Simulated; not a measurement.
Question: Write an input for a single-point calculation of PaS2 with PBE (scalar-relativistic), a cutoff of 420 eV (density cutoff 4 times that), a Γ-centred 10×10×10 mesh and Gaussian smearing of 0.05 eV, with collinear spin, starting moments 1.01, 0.00, 0.00 μB on the atoms in order. Forces, stress and eigenvalues are wanted, and also Löwdin populations. The structure:
```
CELL_PARAMETERS angstrom
0.0000000000 3.3146859987 3.3146859987
3.3146859987 0.0000000000 3.3146859987
3.3146859987 3.3146859987 0.0000000000
ATOMIC_POSITIONS crystal
Pa 0.0000000000 0.0000000000 0.0000000000
S 0.2500000000 0.2500000000 0.2500000000
S 0.7500000000 0.7500000000 0.7500000000
```

Answer: 
```yaml
crystal:
  lattice:
    - [0.0, 3.3146859987, 3.3146859987]
    - [3.3146859987, 0.0, 3.3146859987]
    - [3.3146859987, 3.3146859987, 0.0]
  atoms:
    - { symbol: Pa, position: [0.0, 0.0, 0.0], spin: 1.01 }
    - { symbol: S, position: [0.25, 0.25, 0.25] }
    - { symbol: S, position: [0.75, 0.75, 0.75] }
basis:
  ecutwfc: 420
  ecutrho_ratio: 4
kpoints:
  mp_grid: { grid: [10, 10, 10] }
hamiltonian:
  xc: pbe
scf:
  occupations: { method: gaussian, width: 0.05 }
output:
  forces: true
  stress: true
  eigenvalues: true
  populations: true
magnetization:
  spin_polarized: true
```

Run as written, it has 25 valence electrons, 1411 plane waves at Γ, 48 symmetry operations and 47 irreducible k-points; it took 10 SCF iterations in all. It took roughly 16 core-seconds on a shared host.

This is a trial structure made by placing the elements on a prototype's sites, so it needn't be the stable form.
